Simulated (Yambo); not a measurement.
Yambo run on FeP4 (space group C222_1, No. 20). The wavefunctions come from this Quantum ESPRESSO step (PBEsol, PseudoDojo standard norm-conserving files, scalar-relativistic):

```
&CONTROL
  calculation = 'nscf'
  pseudo_dir = './pseudo'
  outdir = './out'
/
&SYSTEM
  ibrav = 0
  nat = 10
  ntyp = 2
  ecutwfc = 90.0
  ecutrho = 360.0
  occupations = 'fixed'
  force_symmorphic = .true.
  nbnd = 214
/
&ELECTRONS
  conv_thr = 1e-08
  diago_full_acc = .true.
  diago_thr_init = 1e-08
/
ATOMIC_SPECIES
P 30.9738 P.upf
Fe 55.8450 Fe.upf
CELL_PARAMETERS angstrom
  2.490315000000  -5.095845000000   0.000000000000
  2.490315000000   5.095845000000   0.000000000000
  0.000000000000   0.000000000000   5.522090000000
ATOMIC_POSITIONS crystal
P   0.002180000000   0.637520000000   0.134190000000
P   0.997820000000   0.362480000000   0.634190000000
P   0.637520000000   0.002180000000   0.865810000000
P   0.362480000000   0.997820000000   0.365810000000
P   0.307250000000   0.270350000000   0.802590000000
P   0.692750000000   0.729650000000   0.302590000000
P   0.270350000000   0.307250000000   0.197410000000
P   0.729650000000   0.692750000000   0.697410000000
Fe   0.173450000000   0.826550000000   0.750000000000
Fe   0.826550000000   0.173450000000   0.250000000000
K_POINTS automatic
2 2 2 0 0 0
```

Yambo input:

```
rim_cut
gw0
dyson
el_el_corr
HF_and_locXC
ppa
em1d
RandQpts= 1000000
RandGvec= 1 Ry
EXXRLvcs= 90 Ry
VXCRLvcs= 360 Ry
Chimod= "HARTREE"
% BndsRnXp
 9 | 213 |
%
NGsBlkXp= 7 Ry
% LongDrXp
 1.0 | 1.0 | 1.0 |
%
PPAPntXp= 27.2114 eV
% GbndRnge
 1 | 213 |
%
GTermKind= "BG"
DysSolver= "n"
ExtendOut
% QPkrange
 1 | 1 | 36 | 37 |
 2 | 2 | 36 | 37 |
 3 | 3 | 36 | 37 |
 4 | 4 | 36 | 37 |
 5 | 5 | 36 | 37 |
 6 | 6 | 36 | 37 |
%
```

k points by index: 1 = Γ, 2 = (0, 0, -0.5), 3 = (0, -0.5, 0), 4 = (0, -0.5, -0.5), 5 = (-0.5, -0.5, 0), 6 = (-0.5, -0.5, -0.5).

Table of the .qp output:

```
#    K-point    Band    Eo [eV]    E [eV]    E-Eo [eV]    Vxc [eV]    Vnlxc [eV]    Sc|Eo [eV]    Sc|E [eV]    dSc/dw|Eo [eV]    Re(Z)    Im(Z)
#
    1    36    -0.310654    0.218736    0.529390    -25.25635    -28.49944    3.980822    3.772480    -10.71144    0.717542    -0.001734
    1    37    1.141760    1.551560    0.409800    -17.61720    -14.48966    -2.587845    -2.717740    -8.623816    0.759345    -0.001500
    2    36    -0.327879    0.175769    0.503648    -24.85838    -28.08420    3.926005    3.729464    -10.62125    0.719253    -0.001728
    2    37    1.771683    2.034825    0.263141    -14.36521    -9.955578    -4.070201    -4.146491    -7.885980    0.775309    -0.001404
    3    36    -0.138784    0.172455    0.311240    -21.38548    -24.04094    3.077289    2.966692    -9.672456    0.737755    -0.001620
    3    37    1.160089    1.641594    0.481505    -18.45191    -14.57591    -3.239044    -3.394491    -8.783212    0.755982    -0.001512
    4    36    -0.738646    -0.331534    0.407112    -22.46056    -25.92684    4.027294    3.873396    -10.28974    0.725611    -0.001719
    4    37    1.346449    1.769543    0.423094    -17.66921    -13.74261    -3.370498    -3.503503    -8.552486    0.760860    -0.001478
    5    36    0.000000    0.254594    0.254594    -20.79486    -23.79692    3.345499    3.256652    -9.500058    0.741220    -0.001601
    5    37    1.086450    1.722985    0.636536    -21.52502    -17.11060    -3.558502    -3.777886    -9.377038    0.743712    -0.001557
    6    36    -0.629282    -0.281627    0.347656    -21.33105    -24.06624    3.207688    3.082846    -9.774418    0.735721    -0.001639
    6    37    0.929440    1.425950    0.496510    -18.81604    -15.39277    -2.766084    -2.926754    -8.804223    0.755541    -0.001509
```
(The two width columns are left out.) Convergence of these settings isn't established.

Geometry of the Materials Project entry, not relaxed at this level.

The runs are not spin-polarised; magnetic order was not tried.
